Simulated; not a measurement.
Given:

IrO2:
```
IrO2
1.0
    1.48399     0.85678     5.10946
   -1.48399     0.85678     5.10946
    0.00000    -1.71356     5.10946
Ir O
1 2
Direct
  0.99593   0.99593   0.99593
  0.25627   0.25627   0.25627
  0.41450   0.41450   0.41450
```

This is the PBE-relaxed structure.

Task: All from PBE (plane waves, PAW), unless another level is named. Predict the electronic character.

Result: metallic (no gap).

Task: Next, the formation energy from the elements (no fitted shifts)?

Result: 0.29 eV/atom.

Task: Predict the density of states at the Fermi level.

Result: 2.1 states/eV per atom (mean over ±0.08 eV).

Space group R3m. A made-up cell: these elements were put on the sites of a structure type; neither database checked (COD, Materials Project) lists it. It is not the phase usual at ambient conditions (space group No. 136). The cell was relaxed with PBE under the symmetry of its start; its stability against distortions is not shown here. No spin polarisation was allowed. A crystal of weakly bound layers computed without a dispersion correction: the cell and the soft elastic constants depend strongly on that. With an odd number of electrons in the cell and no spin polarisation, the count alone makes it a metal. The references are the lowest solids computed at this level, not always the standard phases (solids in place of the gases). Scalar-relativistic: spin–orbit coupling is off unless named, which matters more the heavier the elements.

Potentials: the later of the program's two PAW sets.
